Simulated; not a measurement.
Relaxed-ion elastic tensor of LiNbO$_{3}$ in space group R-3c (No. 167; Li on 6a, Nb on 6b, O on 18e) in GPa (Voigt order), the unnamed program at the PBEsol level (PAW); density 4.64 g/cm³, 10.58 Å³ per atom.

```json
[
 {"": "1", "1": "281", "2": "70.8", "3": "99.6", "4": "-30.7", "5": "0.0", "6": "0.0"},
 {"": "2", "1": "70.8", "2": "281", "3": "99.6", "4": "30.7", "5": "0.0", "6": "0.0"},
 {"": "3", "1": "99.6", "2": "99.6", "3": "268", "4": "0.0", "5": "0.0", "6": "0.0"},
 {"": "4", "1": "-30.7", "2": "30.7", "3": "0.0", "4": "101", "5": "0.0", "6": "0.0"},
 {"": "5", "1": "0.0", "2": "0.0", "3": "0.0", "4": "0.0", "5": "101", "6": "-30.7"},
 {"": "6", "1": "0.0", "2": "0.0", "3": "0.0", "4": "0.0", "5": "-30.7", "6": "105"}
]
```

Is the crystal mechanically stable?

Yes: the smallest eigenvalue of C is 72.4 GPa.

Work out the Voigt, Reuss and Hill averages.

K_V = 152, K_R = 152, K_H = 152; G_V = 98.8, G_R = 91.2, G_H = 95.0 GPa.

Give Young's modulus, Poisson's ratio, Pugh's ratio and the universal anisotropy index.

E = 9KG/(3K + G) = 236 GPa; ν = 0.24; K/G = 1.60 (brittle by the Pugh limit of 1.75); A_U = 5G_V/G_R + K_V/K_R − 6 = 0.42.

Estimate the sound speeds and the Debye temperature.

v_l = √((K + 4G/3)/ρ) = 7750 m/s, v_t = √(G/ρ) = 4520 m/s, mean 5020 m/s; Θ = (h/k)(3n/4πV)^(1/3) v_m = 681 K.

Solve the Christoffel equation for the three sound speeds along x, y, z.

Eigenvalues of C_ijkl n_j n_l equal ρv². In km/s, slowest first: x 3.95, 5.37, 7.78; y 4.56, 4.76, 7.85; z 4.67, 4.67, 7.60.

How much does each axis shrink under pressure?

Linear compressibilities β_i = Σ_j S_ij (j = 1 to 3): x 2.3, y 2.3, z 2.1 per TPa.

The first step of the workflow began from a Materials Project structure, measured or hypothetical; the Crystallography Open Database files this formula in space group No. 167, but the cells were not matched. It is not the phase usual at ambient conditions (space group No. 161). The PBEsol relaxation kept the symmetry of its start; whether a distortion lowers the energy is not shown. The run is not spin-polarised.

Potentials: the earlier of the program's two PAW sets. The files were generated under PBE; for other functionals the program regenerates the frozen cores, and for LDA and PBEsol the local potential too.
